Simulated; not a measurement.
Is this SnSe3 stable against decomposition?

Theory: DFT PBE, scalar-relativistic, plane waves, PAW. Settings: cutoff 420 eV, Γ-centred meshes spaced at most about 0.3 Å⁻¹, and about 0.25 Å⁻¹ or finer for metals (2π included), Gaussian smearing. No spin polarisation.

Energies over the elements count from the elements' standard structures at the same level, with no fitted energy shifts. The references include grey tin.

All energies are static (0 K, no zero-point motion). Weakly bound directions are ill-defined at this level, which has no dispersion term (SnSe2 P-3m1). The reference form of Se is held partly by dispersion forces, which this level lacks.

The competitors are the elements and 3 reference phases of this chemical system (from databases or known types: Sn3Se, SnSe, SnSe2), relaxed at the same level; other known phases may be missing.

The candidate was reached from: Sr3Eu type (Fm-3m).

Space group Fm-3m (No. 225). a = 7.102 Å, b = 7.102 Å, c = 7.102 Å, α = 90.00°, β = 90.00°, γ = 90.00°
| atom | site | symmetry | x | y | z |
| --- | --- | --- | --- | --- | --- |
| Sn | 4a | m-3m | 0.0000 | 0.0000 | 0.0000 |
| Se | 8c | -43m | 0.2500 | 0.7500 | 0.7500 |
| Se | 4b | m-3m | 0.5000 | 0.0000 | 0.0000 |

**Question.** Is it stable, and against what?

**Answer.** Not stable. Its formation energy is 0.246 eV/atom. The lowest competing mixture at this composition is this:

```csv
phase,space group,source,share of atoms,ΔE_f (eV/atom)
Se,-,element,0.2500,0.000
SnSe2,P-3m1 (No. 164),COD,0.7500,-0.342
```

The mixture lies at -0.257 eV/atom, and the candidate lies 0.50 eV/atom above it. The candidate matches no cell in the subsets of the Crystallography Open Database and the Materials Project at hand. A phase this far over the hull is unlikely to be made. It has the BiF3 (D0_3) type.
